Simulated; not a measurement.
W2CH2O2:
```
CELL_PARAMETERS angstrom
      2.97239     0.00000     0.00000
     -1.48620     2.57417     0.00000
      0.00000     0.00000    41.00000
ATOMIC_POSITIONS crystal
  H  0.00000 0.00000 0.40976
  O  0.00000 0.00000 0.43384
  W  0.66667 0.33333 0.46917
  C  0.00000 0.00000 0.50000
  W  0.33333 0.66667 0.53083
  O  0.00000 0.00000 0.56616
  H  0.00000 0.00000 0.59024
```
Free-standing layer in the xy plane with vacuum along z and no interaction between images.

Relaxed with PBE.

**Question.** All from PBE (plane waves, PAW), unless another level is named. Give the dynamical stability at Γ.

**Answer.** no clearly imaginary mode.

**Question.** Next, the highest zone-centre frequency?

**Answer.** 3328 cm^-1.

Space group P-3m1 (M2XT2 MXene (hcp sites)-type). The layer was typed in or built on a layer type; whether it exists free-standing was not checked. The cell was relaxed with PBE under the symmetry of its start. The run is not spin-polarised. No Hubbard U is applied. As this level gives no gap, phonon frequencies hold no LO–TO term and depend on the k-mesh and smearing (Fermi–Dirac, 0.1 eV here). Scalar-relativistic: spin–orbit coupling is off unless named, which matters more the heavier the elements.

Potentials: the later of the program's two PAW sets.
